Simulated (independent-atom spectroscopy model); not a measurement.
Microprobe k-ratios of Sr₂TiSi₂O₈

Material: Sr₂TiSi₂O₈, density 3.675 g/cm³ (from a DFT-relaxed cell). k-ratios are calculated against notional pure-element standards by Monte Carlo with 8000 tracks; absorption is included, secondary fluorescence is not, and H to Be give no line. Absorption of lines under 1 keV comes from tables that are poor there, so their k-ratios are uncertain by tens of per cent; lines near an edge of the matrix are ill-defined too.

Beam 20 keV at normal incidence, take-off angle 40°.

```
 line  mass share (%)  k-ratio  k / mass fraction  escaping fraction  mean depth (nm)
Sr Lα            43.0    0.375               0.87               0.70              800
Ti Kα            11.8    0.104               0.88               0.89              710
Si Kα            13.8    0.116               0.84               0.67              810
 O Kα            31.4   0.0663               0.21               0.10              860
```

Run: 0.77 s of CPU time on 1 thread of Intel(R) Xeon(R) Processor @ 2.60GHz (shared host), peak memory 0.87 GiB. The time includes the standards where they had not yet been cached.
